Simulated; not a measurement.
Relaxed-ion elastic tensor of PbS (nearly rock salt, space group No. 160) in GPa (Voigt order), plane-wave PAW r²SCAN; density 7.45 g/cm³, 26.66 Å³ per atom.

```
 98.6   30.9   44.1  -18.7    0.0    0.0
 30.9   98.6   44.1   18.7    0.0    0.0
 44.1   44.1   85.3    0.0    0.0    0.0
-18.7   18.7    0.0   47.1    0.0    0.0
  0.0    0.0    0.0    0.0   47.1  -18.7
  0.0    0.0    0.0    0.0  -18.7   33.9
```

### Question
Is the crystal mechanically stable?

### Answer
Yes: the smallest eigenvalue of C is 20.6 GPa.

### Question
Work out the Voigt, Reuss and Hill averages.

### Answer
K_V = 57.9, K_R = 57.9, K_H = 57.9; G_V = 36.5, G_R = 28.0, G_H = 32.2 GPa.

### Question
Give Young's modulus, Poisson's ratio, Pugh's ratio and the universal anisotropy index.

### Answer
E = 9KG/(3K + G) = 81.6 GPa; ν = 0.27; K/G = 1.79 (near the Pugh limit of 1.75, no verdict); A_U = 5G_V/G_R + K_V/K_R − 6 = 1.52.

### Question
Estimate the sound speeds and the Debye temperature.

### Answer
v_l = √((K + 4G/3)/ρ) = 3680 m/s, v_t = √(G/ρ) = 2080 m/s, mean 2310 m/s; Θ = (h/k)(3n/4πV)^(1/3) v_m = 231 K.

### Question
How much does each axis shrink under pressure?

### Answer
Linear compressibilities β_i = Σ_j S_ij (j = 1 to 3): x 5.8, y 5.8, z 5.8 per TPa.

Space group R3m (nearly rock salt). The cell lies within 0.08 Å of space group Fm-3m (rock salt), so the lower symmetry may be a remainder of the relaxation. The r²SCAN relaxation kept the symmetry of its start. Scalar-relativistic: spin–orbit coupling is off unless named, which matters more the heavier the elements.

Potentials: the later of the program's two PAW sets.
